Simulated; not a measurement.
GaAgSe2:
```yaml
crystal:
  lattice:
    - [-2.95800, 2.95800, 5.55239]
    - [2.95800, -2.95800, 5.55239]
    - [2.95800, 2.95800, -5.55239]
  atoms:
    - { symbol: Ag, position: [0.00000, 0.00000, 0.00000] }
    - { symbol: Ag, position: [0.75000, 0.25000, 0.50000] }
    - { symbol: Ga, position: [0.50000, 0.50000, 0.00000] }
    - { symbol: Ga, position: [0.25000, 0.75000, 0.50000] }
    - { symbol: Se, position: [0.37500, 0.40011, 0.52511] }
    - { symbol: Se, position: [0.59989, 0.12500, 0.97489] }
    - { symbol: Se, position: [0.87500, 0.84989, 0.47489] }
    - { symbol: Se, position: [0.15011, 0.62500, 0.02511] }
```

Relaxed with PBEsol. Special points in fractions of this cell's reciprocal vectors: Γ (0.000, 0.000, 0.000); X (0.000, 0.000, 0.500); P (0.250, 0.250, 0.250); N (0.000, 0.500, 0.000); M (0.500, 0.500, -0.500); S (0.321, 0.679, -0.321); S0 (-0.321, 0.321, 0.321); R (-0.142, 0.142, 0.500); G (0.500, 0.500, -0.142).

**Question.** List the band energies nearest the valence-band maximum at these points for PBEsol in a plane-wave PAW code.

**Answer.** In eV from the valence-band maximum; about four levels below and three above (degenerate sets whole), none deeper than 8.9 eV; points with the same levels are listed once.

```json
[
 {"k": "Γ", "below": "-2.00 -2.00 -0.24 -0.24 0.00", "above": "0.23 2.29 2.83"},
 {"k": "X", "below": "-0.92 -0.92 -0.53 -0.53", "above": "1.50 1.50 3.42 3.42"},
 {"k": "P", "below": "-0.95 -0.95 -0.75 -0.75", "above": "1.91 1.91 3.06 3.06"},
 {"k": "N", "below": "-1.73 -1.50 -1.01 -0.49", "above": "2.24 2.73 3.47"},
 {"k": "M", "below": "-1.47 -1.47 -0.96 -0.96", "above": "2.38 2.38 2.53 2.53"},
 {"k": "S", "below": "-1.67 -1.59 -0.76 -0.42", "above": "2.27 2.57 2.78"},
 {"k": "R", "below": "-0.97 -0.97 -0.70 -0.70", "above": "1.76 1.76 3.77 3.77"}
]
```

Space group I-42d (chalcopyrite). Symmetry was held in the PBEsol relaxation. The run is not spin-polarised. Scalar-relativistic: spin–orbit coupling is off unless named, which matters more the heavier the elements.

Potentials: the later of the program's two PAW sets.
